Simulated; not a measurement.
Input:

MgSe (rock salt)

```
CELL_PARAMETERS angstrom
      0.00000     2.73663     2.73663
      2.73663     0.00000     2.73663
      2.73663     2.73663     0.00000
ATOMIC_POSITIONS crystal
  Se 0.00000 0.00000 0.00000
  Mg 0.50000 0.50000 0.50000
```

In each cell atom 2 (Mg, nearest neighbour Se at 2.737 Å; its periodic images, 3.9 Å or more away, move with it) moves by s·(1.000, 0.000, 0.000) (along Cartesian x), the rest being held.

All values below come from r2SCAN (plane waves to 500 eV, PAW, scalar-relativistic). k mesh 8×8×8 (Γ-centred), Fermi-Dirac smearing 0.05 eV. E stands for the smeared free energy. MgSe was relaxed with its symmetry unable to fall. The PAW data are the program's earlier set. The zero of ΔE is the undisplaced structure.

The scan covers s from -0.550 to 0.550 Å in 11 points.

Is the energy the same for equal positive and negative displacements?

Even: the same for both signs. With its periodic images moving along, the atom's site symmetry in this cell is m-3m.

What force acts on the atom along the line at s = -0.550 Å?

3.83 eV/Å.

What is the energy change at s = 0.550 Å?

688 meV/cell.

What is the force constant k = d²E/ds² of this move at s = 0?

2.29 eV/Å².

With two atoms in the cell this is the zone-centre optical mode. What wavenumber follows (transverse: no LO-TO term)?

183 cm⁻¹.

(For displaced atoms, the force is minus the slope of the energy, and its curvature is a force constant, which sets phonon frequencies.)
